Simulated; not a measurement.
Input:

In2Se3:
```cif
data_In2Se3
_chemical_formula_sum 'In2 Se3'
_space_group_name_H-M_alt 'P 1'
_space_group_IT_number 1
_cell_length_a 3.97406
_cell_length_b 3.97406
_cell_length_c 9.86979
_cell_angle_alpha 90.000
_cell_angle_beta 90.000
_cell_angle_gamma 120.000
loop_
_space_group_symop_operation_xyz
  'x, y, z'
loop_
_atom_site_label
_atom_site_type_symbol
_atom_site_fract_x
_atom_site_fract_y
_atom_site_fract_z
_atom_site_occupancy
In1 In 0.33333 0.66667 0.18928 1
In2 In 0.66667 0.33333 0.81072 1
Se1 Se 0.00000 0.00000 0.00000 1
Se2 Se 0.33333 0.66667 0.67657 1
Se3 Se 0.66667 0.33333 0.32343 1
```

This is the r²SCAN-relaxed structure.

Problem. All from plane-wave PAW r²SCAN, unless another level is named. Predict the Bader charges.

Solution. In +1.22, Se -0.97 to -0.73 e.

Space group P-3m1 (La2O3 or Ni2Al3 type). A made-up cell: these elements were put on the sites of a structure type; neither database checked (COD, Materials Project) lists it. COD files the formula under space group No. 160, 166, 169, 170, so this cell is another polymorph or a model. Whether it is the stable phase at ambient conditions was not checked. The cell was relaxed with r²SCAN under the symmetry of its start; its stability against distortions is not shown here.

Potentials: the earlier of the program's two PAW sets. The files were generated under PBE; for other functionals the program regenerates the frozen cores, and for LDA and PBEsol the local potential too.
